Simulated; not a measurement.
Starting cell, TaAgO3 (space group R-3c):

```yaml
crystal:
  lattice:
    - [2.70645, 1.56257, 4.57259]
    - [-2.70645, 1.56257, 4.57259]
    - [0.00000, -3.12514, 4.57259]
  atoms:
    - { symbol: Ta, position: [0.50000, 0.50000, 0.50000] }
    - { symbol: Ta, position: [0.00000, 0.00000, 0.00000] }
    - { symbol: O, position: [0.32457, 0.17543, 0.75000] }
    - { symbol: O, position: [0.75000, 0.32457, 0.17543] }
    - { symbol: O, position: [0.17543, 0.75000, 0.32457] }
    - { symbol: O, position: [0.25000, 0.67543, 0.82457] }
    - { symbol: O, position: [0.67543, 0.82457, 0.25000] }
    - { symbol: O, position: [0.82457, 0.25000, 0.67543] }
    - { symbol: Ag, position: [0.75000, 0.75000, 0.75000] }
    - { symbol: Ag, position: [0.25000, 0.25000, 0.25000] }
```

A phonon eigenvector at Γ is frozen into this cell: atom i moves by Q times the vector below, so Q is the largest atomic displacement, in Å. The cell is held.

```tsv
atom	x	y	z
Ta1	0.000	0.000	0.792
Ta2	0.000	0.000	0.792
O3	0.000	0.248	-0.737
O4	-0.215	-0.124	-0.737
O5	0.215	-0.124	-0.737
O6	-0.215	-0.124	-0.737
O7	0.000	0.248	-0.737
O8	0.215	-0.124	-0.737
Ag9	0.000	0.000	-1.000
Ag10	0.000	0.000	-1.000
```

The numbers are results of LDA (plane waves to 420 eV, PAW, scalar-relativistic), not measurements. k mesh 8×8×8 (Γ-centred), Fermi-Dirac smearing 0.05 eV. The energy includes the smearing's −TS. Stress and pressure are positive under compression. Spin-orbit coupling is left out, though Ta is heavy. TaAgO3 is run without spin polarisation. TaAgO3 was relaxed with its symmetry unable to fall. The relaxation of TaAgO3 began in R3c and ended in this group. The zero of ΔE is the undisplaced structure.

| Q (Å) | ΔE (meV/cell) | P (GPa) | −dE/dQ from forces (eV/Å) |
|---|---|---|---|
| -0.280 | 935 | 4.83 | 9.811 |
| -0.233 | 544 | 3.30 | 6.991 |
| -0.187 | 278 | 2.05 | 4.488 |
| -0.140 | 117 | 1.10 | 2.475 |
| -0.093 | 37 | 0.46 | 1.081 |
| -0.047 | 7 | 0.11 | 0.323 |
| 0.000 | 0 | 0.00 | 0.000 |
| 0.047 | 7 | 0.11 | -0.323 |
| 0.093 | 37 | 0.46 | -1.081 |
| 0.140 | 117 | 1.10 | -2.475 |
| 0.187 | 278 | 2.05 | -4.488 |
| 0.233 | 544 | 3.30 | -6.991 |
| 0.280 | 935 | 4.83 | -9.811 |

What the scan shows:

| Quantity | Value |
|---|---|
| Energy at Q = 0.280 Å | 935 meV/cell |
| Space group of the distorted cell | R3c (No. 161), lowered from R-3c |
| Symmetry of the curve | even: the same for both signs |
| Shape of the curve | a single well with its minimum at or next to zero displacement |

The 13 points together took roughly 6 core-minutes.

(For displaced atoms, the force is minus the slope of the energy, and its curvature is a force constant, which sets phonon frequencies.)
